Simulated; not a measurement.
CaO:
```cif
data_CaO
_chemical_formula_sum 'Ca1 O1'
_space_group_name_H-M_alt 'P 1'
_space_group_IT_number 1
_cell_length_a 3.66232
_cell_length_b 3.66232
_cell_length_c 3.66232
_cell_angle_alpha 60.000
_cell_angle_beta 60.000
_cell_angle_gamma 60.000
loop_
_space_group_symop_operation_xyz
  'x, y, z'
loop_
_atom_site_label
_atom_site_type_symbol
_atom_site_fract_x
_atom_site_fract_y
_atom_site_fract_z
_atom_site_occupancy
Ca1 Ca 0.00000 0.00000 0.00000 1
O1 O 0.25000 0.25000 0.25000 1
```

This is the PBEsol-relaxed structure.

All from the unnamed program at the PBEsol level (PAW), unless another level is named. Give the bulk modulus (Birch–Murnaghan fit).

818 kbar.

What about the zero-point energy?

54.6 meV/atom.

Space group F-43m (zinc blende). The start of the workflow was typed in or built on a structure type; neither database checked (COD, Materials Project) lists it. It is not the phase usual at ambient conditions (space group No. 225). Symmetry was held in the PBEsol relaxation; phonons on a q-mesh show no instability.

Potentials: the earlier of the program's two PAW sets. The files were generated under PBE; for other functionals the program regenerates the frozen cores, and for LDA and PBEsol the local potential too.
